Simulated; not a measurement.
A starting guess for Ti3Al:

```yaml
crystal:
  lattice:
    - [5.95303, 0.00000, 0.00000]
    - [-2.97651, 5.15547, 0.00000]
    - [0.00000, 0.00000, 4.77479]
  atoms:
    - { symbol: Ti, position: [0.83920, 0.67840, 0.25000] }
    - { symbol: Ti, position: [0.16080, 0.83920, 0.75000] }
    - { symbol: Ti, position: [0.32160, 0.16080, 0.25000] }
    - { symbol: Ti, position: [0.16080, 0.32160, 0.75000] }
    - { symbol: Ti, position: [0.83920, 0.16080, 0.25000] }
    - { symbol: Ti, position: [0.67840, 0.83920, 0.75000] }
    - { symbol: Al, position: [0.33333, 0.66667, 0.25000] }
    - { symbol: Al, position: [0.66667, 0.33333, 0.75000] }
```

Q: What pressure and largest force component does the unnamed program at the PBE level (PAW) find here?

A: -8.1 GPa and 0.74 eV/Å.

Q: Cell and atoms are relaxed under the start's symmetry. What changes?

A: The volume shrinks by 8.9 % and the energy changes by -74 meV/atom; space group P6_3/mmc. Structure at the end of this first relaxation, on a coarse k-mesh:
```yaml
crystal:
  lattice:
    - [5.75610, 0.00000, 0.00000]
    - [-2.87805, 4.98493, 0.00000]
    - [0.00000, 0.00000, 4.65499]
  atoms:
    - { symbol: Ti, position: [0.83024, 0.66048, 0.25000] }
    - { symbol: Ti, position: [0.16976, 0.83024, 0.75000] }
    - { symbol: Ti, position: [0.33952, 0.16976, 0.25000] }
    - { symbol: Ti, position: [0.16976, 0.33952, 0.75000] }
    - { symbol: Ti, position: [0.83024, 0.16976, 0.25000] }
    - { symbol: Ti, position: [0.66048, 0.83024, 0.75000] }
    - { symbol: Al, position: [0.33333, 0.66667, 0.25000] }
    - { symbol: Al, position: [0.66667, 0.33333, 0.75000] }
```

Symmetry was held in the PBE relaxation. No spin polarisation was allowed.

Potentials: the later of the program's two PAW sets.
